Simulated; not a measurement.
An input:

Input:
```yaml
crystal:
  lattice:
    - [3.6842322617, 0.0, 0.0]
    - [0.0, 3.6842322617, 0.0]
    - [0.0, 0.0, 3.6842322617]
  atoms:
    - { symbol: Ag, position: [0.0, 0.0, 0.0] }
    - { symbol: I, position: [0.5, 0.5, 0.5] }
kpoints:
  mp_grid: { grid: [11, 11, 11] }
  band_path:
    path:
      - [[0.0, 0.0, 0.0], [0.0, 0.5, 0.0], [0.5, 0.5, 0.0], [0.0, 0.0, 0.0], [0.5, 0.5, 0.5], [0.0, 0.5, 0.0]]  # Γ-X-M-Γ-R-X
      - [[0.5, 0.5, 0.5], [0.5, 0.5, 0.0]]  # R-M
    npoints: 18
basis: { xc_grid: 2 }
hamiltonian:
  xc: lda
  pseudopotentials: { kind: paw }
scf:
  n_extra_bands: 8
  convergence: { dr2_threshold: 0.0000000001 }
  occupations: { method: gaussian, width: 0.05 }
checkpoint: { write: metal.run }
output:
  forces: true
  stress: true
  eigenvalues: true
  cutoff_correction: 700 eV
  dos:
    e_range: [-15.0, 12.0]
    de: 0.05
    nscf_kmesh: { grid: [17, 17, 17] }
    projected: { site_lists: { cell: [Ag, I] } }
```

Task: How many symmetry operations and irreducible k-points will the run report?

Result: 48 operations, 56 of 1331 k-points.

Task: With a cutoff of 420 eV, how many plane waves at Γ?

Result: 949.

It took around 10 core-seconds (rough) on shared server cores.

Space group Pm-3m (CsCl type). The workflow started from a Materials Project entry (that database holds measured and hypothetical structures alike); the Crystallography Open Database copy checked does not list it. It is not the phase usual at ambient conditions (space group No. 186, 216). Symmetry was held in the LDA relaxation. At this level the phase is mechanically unstable. The run is not spin-polarised. Its formation energy is positive at this level. Spin–orbit coupling is left out wherever it is not named.

Potentials: the later of the program's two PAW sets.

The program is a plane-wave DFT code.
